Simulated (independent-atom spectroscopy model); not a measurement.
Model calculation of the angle-resolved photoelectron peak ratio of a uniform film on a substrate, with effective attenuation lengths from TPP-2M inelastic mean free paths (nominal band gaps) corrected for elastic scattering by the single-scattering albedo, Dirac-Hartree-Slater cross sections, magic-angle geometry in the dipole approximation. Angles are from the surface normal. Film In₂O₃ (6.94 g/cm³) on SiC (3.21 g/cm³), photon energy 1253.6 eV, peaks In 3d5/2 (film) and C 1s (substrate).

Attenuation lengths: 1.25 nm for the film peak in the film, 1.45 nm for the substrate peak in the film and 1.93 nm in the substrate.

Task: The model is R = R∞·[1 − exp(−d/(L_f cos θ))]/exp(−d/(L_s cos θ)), with L_f and L_s the lengths of the film and substrate peaks in the film, and R∞ = 5.319 the ratio of the two bulk signals. How thick is the film?

| emission angle (°) | film/substrate ratio |
| --- | --- |
| 0 | 2.41 |
| 10 | 2.45 |
| 20 | 2.59 |
| 30 | 2.85 |
| 40 | 3.30 |
| 45 | 3.64 |
| 50 | 4.10 |
| 55 | 4.73 |

Result: d = 0.49 nm. At normal emission 1 − exp(−d/L_f) = 0.323 and exp(−d/L_s) = 0.714, which gives R ≈ 2.41.
